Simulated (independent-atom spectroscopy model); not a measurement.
**Electron backscattering and penetration of BaY₂Si₂O₇F₂**

Material: BaY₂Si₂O₇F₂, density 4.473 g/cm³ (from a DFT-relaxed cell). Monte Carlo simulation with 6000 electron tracks, free-atom Dirac elastic cross sections and the Joy-Luo stopping power; no straggling, secondaries or channelling.

Input settings:

```yaml
task: "sem"
elements: ["Ba", "Y", "Si", "O", "F"]
counts: [1, 2, 2, 7, 2]
density: 4.473   # g/cm^3
beam_energy: [2, 10, 50]   # keV
tilt: 60   # deg
```

Beam tilt 60° from the normal.

```tsv
beam (keV)	backscatter coefficient	mean exit energy / beam energy	depth holding 99 % of tracks (nm)	median deposition depth (nm)	radius holding 90 % of exits (nm)
2	0.44	0.70	46	11	32
10	0.47	0.76	590	150	370
50	0.50	0.78	8600	2300	5400
```

Run: 1.5 s of CPU time on 1 thread of Intel(R) Xeon(R) Processor @ 2.60GHz (shared host), peak memory 0.87 GiB.
